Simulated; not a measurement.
An unnamed-code run. Input:

Unnamed-code input:
```yaml
crystal:
  lattice:
    - [3.279007892, 0.0, 0.0]
    - [-1.639503946, 2.8397041336, 0.0]
    - [0.0, 0.0, 4.0360387142]
  atoms:
    - { symbol: Li, position: [0.3333333333, 0.6666666667, 0.25] }
    - { symbol: Li, position: [0.6666666667, 0.3333333333, 0.75] }
    - { symbol: F, position: [0.3333333333, 0.6666666667, 0.75] }
    - { symbol: F, position: [0.6666666667, 0.3333333333, 0.25] }
kpoints:
  mp_grid: { grid: [10, 10, 7] }
basis: { xc_grid: 2 }
hamiltonian:
  xc: pbe
  dispersion: d3bj
  pseudopotentials: { kind: paw }
scf:
  occupations: { method: gaussian, width: 0.01 }
relax:
  f_tol: 0.01
  max_steps: 60
  cell: { stress_tol: 0.03 }
output: { eigenvalues: true }
```

Output (shortened):

```
Relaxation: its limit of steps is 60 (relax.max_steps)
Pseudopotentials: kind: paw
Pseudopotential: Li, paw, valence charge 3
Pseudopotential: F, paw, valence charge 7
Functional definition: PBE
Crystal: 4 atoms, lattice volume = 37.581 Å³
Basis set: ecut = 420 eV, 745 PW (Γ), exchange–correlation on 48×48×54 points (8 copies of the dense FFT grid, shifted against one another)
Bands: 14, of which v1, the nominal top of the filled ones, is band 10 counted from 1 (9 counted from 0)
Symmetry: 24 space group operations
Space group: P63/mmc (ITA 194), of the structure as read, at distance tolerance 3.3e-5 Å
k-points: 56 of 700
Initial wavefunctions: pseudopotential atomic-orbital guess
Eigensolver: davidson
Functional: x = pbe(κ = 0.804, μ = 0.2195149727645171), c = pbe(β = 0.06672455060314922)
SCF iter   1: F=—  HF=-2032.954692 eV  |F-HF|=—  |Δ(HF+E_count)|=         —  Δρ=7.37e-4  dr2=1.06e-4  ethr=1.77e-3  ⟨swp⟩=5.9  Hψ=3781  notcnv=0
all-band conjugate gradients solve this SCF's bands
preconditioner: auto → none
SCF iter   2: F=—  HF=-2032.954734 eV  |F-HF|=—  |Δ(HF+E_count)|=   4.21e-5  Δρ=6.93e-4  dr2=9.01e-5  ethr=5.28e-7  ⟨swp⟩=2.0  Hψ=1904  notcnv=0
SCF iter   3: F=—  HF=-2032.954577 eV  |F-HF|=—  |Δ(HF+E_count)|=   1.57e-4  Δρ=2.76e-4  dr2=1.00e-5  ethr=4.50e-7  ⟨swp⟩=2.1  Hψ=1108  notcnv=0
SCF iter   4: F=—  HF=-2032.954635 eV  |F-HF|=—  |Δ(HF+E_count)|=   5.84e-5  Δρ=2.03e-4  dr2=9.56e-6  ethr=5.01e-8  ⟨swp⟩=2.0  Hψ=1568  notcnv=0
SCF iter   5: F=—  HF=-2032.954633 eV  |F-HF|=—  |Δ(HF+E_count)|=   2.25e-6  Δρ=9.12e-5  dr2=1.94e-6  ethr=4.78e-8  ⟨swp⟩=2.0  Hψ=1102  notcnv=0
SCF iter   6: F=—  HF=-2032.954633 eV  |F-HF|=—  |Δ(HF+E_count)|=   5.10e-7  Δρ=2.45e-5  dr2=1.39e-7  ethr=9.70e-9  ⟨swp⟩=2.6  Hψ=1134  notcnv=0
SCF iter   7: F=-2032.954633 eV  HF=-2032.954633 eV  |F-HF|=2.57e-9  |Δ(HF+E_count)|=   3.76e-8  Δρ=3.79e-6  dr2=3.30e-9  ethr=5.00e-10  ⟨swp⟩=3.1  Hψ=2120  notcnv=0
SCF 1 converged in 7 iterations: F = -2032.954633 eV  dr2 = 3.30e-9
relax step   1: F+E_penalty+E_count = -2032.95463268 eV  Δ(F+E_penalty+E_count) = +0.000e0 eV  max|allowed force component| = 8.095e-17 eV/Å  Δτ_max = 0.0000 Å  P = +0.014 GPa  Ω = 37.581 Å³  (7 SCF iters, dr2 threshold 1.00e-7 eV, accepted)
Crystal: 4 atoms, lattice volume = 37.581 Å³
Initial density: handed on by an earlier stage of this run
Initial wavefunctions: pseudopotential atomic-orbital guess (no wavefunctions were taken with the density)
iter 1 solved again at ethr=1.80e-7 eV; its pass at ethr=3.10e-3 eV (dr2=3.61e-5 eV) is discarded
SCF iter   1: F=—  HF=-2032.954794 eV  |F-HF|=—  |Δ(HF+E_count)|=         —  Δρ=1.66e-5  dr2=5.86e-8  ethr=1.80e-7  ⟨swp⟩=2.1  Hψ=5568  notcnv=0
preconditioner: auto → none
SCF iter   2: F=—  HF=-2032.954633 eV  |F-HF|=—  |Δ(HF+E_count)|=   1.61e-4  Δρ=1.72e-5  dr2=6.47e-8  ethr=2.93e-10  ⟨swp⟩=2.0  Hψ=1344  notcnv=0
SCF iter   3: F=—  HF=-2032.954633 eV  |F-HF|=—  |Δ(HF+E_count)|=   1.68e-8  Δρ=5.68e-6  dr2=6.74e-9  ethr=2.93e-10  ⟨swp⟩=2.6  Hψ=1203  notcnv=0
SCF iter   4: F=—  HF=-2032.954633 eV  |F-HF|=—  |Δ(HF+E_count)|=  1.94e-10  Δρ=3.20e-6  dr2=1.99e-9  ethr=3.37e-11  ⟨swp⟩=1.1  Hψ=827  notcnv=0
SCF iter   5: F=—  HF=-2032.954633 eV  |F-HF|=—  |Δ(HF+E_count)|=  7.38e-10  Δρ=8.85e-7  dr2=1.46e-10  ethr=9.94e-12  ⟨swp⟩=2.9  Hψ=1398  notcnv=0
SCF iter   6: F=—  HF=-2032.954633 eV  |F-HF|=—  |Δ(HF+E_count)|=  8.73e-11  Δρ=3.78e-7  dr2=2.83e-11  ethr=1.00e-12  ⟨swp⟩=2.0  Hψ=1330  notcnv=0
SCF iter   7: F=-2032.954633 eV  HF=-2032.954633 eV  |F-HF|=6.82e-13  |Δ(HF+E_count)|=  9.09e-12  Δρ=1.75e-7  dr2=6.10e-12  ethr=1.00e-12  ⟨swp⟩=4.0  Hψ=2688  notcnv=0
SCF 2 converged in 7 iterations: F = -2032.954633 eV  dr2 = 6.10e-12
relax step   2: F+E_penalty+E_count = -2032.95463268 eV  Δ(F+E_penalty+E_count) = -1.697e-9 eV  max|allowed force component| = 8.095e-17 eV/Å  Δτ_max = 0.0000 Å  P = +0.014 GPa  Ω = 37.581 Å³  stress off target by 2.58e-2 GPa  SCF on the basis re-selected at this cell (its energy is not comparable with the rows above)  (7 SCF iters)
basis re-selected at this cell: Δ(F+E_penalty+E_count) = -1.697e-9 eV, ΔP = +0.000 GPa vs the last step
the relaxation is at rest under the 24 symmetry operations that the run kept from its start: a minimum is not shown …
SCF converged after 7 iterations
Free energy (F): -2032.954633 eV
Harris-Foulkes:  -2032.954633 eV  (|F-HF|=6.82e-13)
Internal energy: -2032.954633 eV  (E = F + TS)
E sigma→0 (E₀):  -2032.954633 eV
Fermi energy:    3.826336 eV
--- Per-component energies (eV) ---
  E_band       = -257.693477
  E_kinetic    = 461.469874
  E_local      = -1445.839298  (includes V_loc(G=0)·N_el)
  E_nonlocal   = 80.904497
  E_hartree    = 519.696371
  E_xc         = -183.552904
  E_vxc        = -235.408151  (∫ρ·V_xc dr)
  E_paw        = -443.719129  (= ΣΔE_a)
  E_vpaw       = -158.217319  (= ΣTr[D̂ρ^β])
  E_aug_tail   = 0.004098  (compensation charges beyond the density's cutoff)
  E_ewald      = -1021.298201
  E_disp       = -0.619941  (pairwise vdW)
  E_smearing   =  0.000000  (= −TS)
  E_closure    =  0.000000  (closes the sum)
  Σ components = -2032.954633   (vs F -2032.954633, Δ=0.00e0)
  [band-id]    e_kinetic+e_local+e_nonlocal+2·e_hartree+e_vxc+e_vpaw+e_augmentation_tail = -257.693557   (vs E_band -257.693477, Δ=-7.97e-5)
--- Forces (eV/Å), atoms counted from 1 ---
  atom   1  Li     0.00000000     0.00000000     0.00000000
  atom   2  Li     0.00000000     0.00000000     0.00000000
  atom   3  F      0.00000000     0.00000000     0.00000000
  atom   4  F      0.00000000     0.00000000     0.00000000
  max |Σ_I F_I| component: 1.16e-17 eV/Å
--- Stress (GPa, compression-positive) ---
        0.025839       0.000000       0.000000
        0.000000       0.025839       0.000000
        0.000000       0.000000      -0.008496
  P = ⅓ Tr σ = 0.0144 GPa (0.144 kbar)
  The stress holds the Pulay correction. Without it, at fixed plane waves, as pw.x and ABINIT print it: P = -0.6070 GPa
  The stress includes an estimate of the error left by incomplete SCF convergence (largest component 0.0001 GPa).
--- Band table (eV; the first three rows and the last of 56) ---
  k-point 0: bands = ["-40.8817", "-40.8042", "-19.9575", "-19.3153", "-2.9256", "-1.3138", "-1.3138", "-0.5513", "-0.5513", "-0.0582", "7.7109", "14.5483", "16.2175", "16.6406"]
  k-point 1: bands = ["-40.8777", "-40.8078", "-19.9327", "-19.3553", "-2.7703", "-1.2750", "-1.2750", "-0.5874", "-0.5874", "-0.1882", "7.9371", "13.6827", "16.6092", "16.6092"]
  k-point 2: bands = ["-40.8665", "-40.8182", "-19.8600", "-19.4621", "-2.3431", "-1.1666", "-1.1666", "-0.6903", "-0.6903", "-0.5573", "8.5866", "12.2647", "16.5884", "16.5884"]
  k-point 55: bands = ["-40.8286", "-40.8264", "-19.6650", "-19.6476", "-2.1307", "-2.0525", "-1.9014", "-1.6182", "-0.2829", "-0.2131", "11.6653", "12.2811", "13.6850", "13.8724"]
  band table: 14 of 14 bands, residual norms ≤ 1.0e-3 eV
--- Relaxed structure (1 steps of the walk, 1 accepted, 1 SCFs on fresh bases) ---
  F+E_penalty+E_count = -2032.95463268 eV   max|allowed force component| = 8.095e-17 eV/Å   (the final SCF, on the basis selected at the relaxed cell)
to start a new deck from the relaxed geometry:
  cell:  # Å, volume = 37.5812 Å³
    - [3.2790078919528534, 0.0, 0.0]
    - [-1.6395039459764267, 2.8397041336408306, 0.0]
    - [0.0, 0.0, 4.0360387142]
  atoms:
    - { symbol: Li, position: [0.33333333333333337, 0.6666666666666667, 0.25000000000000006] }
    - { symbol: Li, position: [0.6666666666666667, 0.33333333333333337, 0.7500000000000001] }
    - { symbol: F, position: [0.33333333333333337, 0.6666666666666667, 0.7500000000000001] }
    - { symbol: F, position: [0.6666666666666667, 0.33333333333333337, 0.25000000000000006] }
```

Cost: roughly 5 core-seconds on shared cores.

Space group P6_3/mmc. The start of the workflow was typed in or built on a structure type; neither database checked (COD, Materials Project) lists it. It is not the phase usual at ambient conditions (space group No. 225). Symmetry was held in the PBE+D3(BJ) relaxation; its stability against distortions is not shown here.

Potentials: the later of the program's two PAW sets.

The unnamed code is a plane-wave DFT program.
